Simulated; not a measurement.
Relaxed SnS$_{2}$ (CdI2 type):

```yaml
crystal:
  lattice:
    - [7.25207, 0.00000, 0.00000]
    - [-1.81302, 3.14024, 0.00000]
    - [0.00000, 0.00000, 5.57350]
  atoms:
    - { symbol: Sn, position: [0.00000, 0.00000, 0.00000] }
    - { symbol: Sn, position: [0.50000, 0.00000, 0.00000] }
    - { symbol: S, position: [0.16667, 0.66667, 0.26443] }
    - { symbol: S, position: [0.66667, 0.66667, 0.26443] }
    - { symbol: S, position: [0.33333, 0.33333, 0.73557] }
    - { symbol: S, position: [0.83333, 0.33333, 0.73557] }
```

Calculation: PBEsol-D3(BJ) (plane waves to 420 eV, PAW, scalar-relativistic). k mesh 9×9×5 (Γ-centred), Fermi-Dirac smearing 0.05 eV. As the smearing reaches across the gap at some points, energies and forces of such displacements shift with the k mesh and the smearing. SnS2 was relaxed with its symmetry unable to fall.

One atom of the cell was then moved (with its periodic images), all else fixed, and the forces (eV/Å) came out as:

```csv
atom,Fx,Fy,Fz
Sn1,5.430,-0.237,5.322
Sn2,-2.004,-1.050,1.029
S3,-0.463,-0.320,-1.249
S4,0.320,0.194,-0.583
S5,0.116,0.078,-0.404
S6,-3.399,1.334,-4.115
```

Q: Which atom was moved, and by which vector (Å)?

A: Sn1, by (-0.32, 0.00, -0.32), 0.45 Å in all.

(A displaced cell: forces are minus the slopes of the energy, force constants its curvatures, and phonons follow from these.)
